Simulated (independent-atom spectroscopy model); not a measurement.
## Photoelectron survey of CsHgCl₃

Material: CsHgCl₃, density 4.537 g/cm³ (from a cell in the Crystallography Open Database). Simulated survey. Each area is atoms × Dirac-Hartree-Slater cross section × dipole angular factor (unpolarised light) × TPP-2M mean free path, with flat transmission and tabulated elemental binding energies, so there are no chemical shifts. The TPP-2M gap parameter is set to 0, which shortens the paths if the solid is an insulator. Listed are full shells bound by more than 14 eV, with kinetic energy above 150 eV and area above 1 % of the strongest (a doublet is listed only if both partners pass the cuts on binding and kinetic energy, and then whole if its stronger partner passes 1 %); Auger lines and the 2s levels of N, O and F are left out, and shallow levels are bands in real solids.

Conditions: photon energy 1486.7 eV, 54.7° between source and analyser.

| binding energy (eV) | assignment | relative intensity |
| --- | --- | --- |
| 18.0 | Cl 3s | 3.9 |
| 22.7 | Cs 5s | 1.3 |
| 64.5 | Hg 5p3/2 | 8.1 |
| 77.5 | Cs 4d5/2 | 21.1 |
| 79.8 | Cs 4d3/2 | 14.7 |
| 83.1 | Hg 5p1/2 | 3.3 |
| 99.9 | Hg 4f7/2 | 70.7 |
| 104.0 | Hg 4f5/2 | 55.5 |
| 127.0 | Hg 5s | 3.3 |
| 161.3 | Cs 4p3/2 | 16.6 |
| 172.4 | Cs 4p1/2 | 8.1 |
| 200.0 | Cl 2p3/2 | 28.6 |
| 202.0 | Cl 2p1/2 | 14.6 |
| 232.3 | Cs 4s | 6.7 |
| 270.0 | Cl 2s | 31.1 |
| 358.8 | Hg 4d5/2 | 70.2 |
| 378.2 | Hg 4d3/2 | 47.4 |
| 576.6 | Hg 4p3/2 | 29.9 |
| 680.2 | Hg 4p1/2 | 9.6 |
| 726.6 | Cs 3d5/2 | 100.0 |
| 740.5 | Cs 3d3/2 | 68.2 |
| 802.2 | Hg 4s | 7.8 |
| 1003.0 | Cs 3p3/2 | 35.8 |
| 1071.0 | Cs 3p1/2 | 15.0 |
| 1211.0 | Cs 3s | 8.0 |

Question: How do the shares of the listed intensity compare with the atomic fractions?

Answer: Hg: 45.0 % of the intensity, 20.0 % of the atoms; Cs: 43.5 % of the intensity, 20.0 % of the atoms; Cl: 11.5 % of the intensity, 60.0 % of the atoms. Subshell cross sections and mean free paths differ from peak to peak.
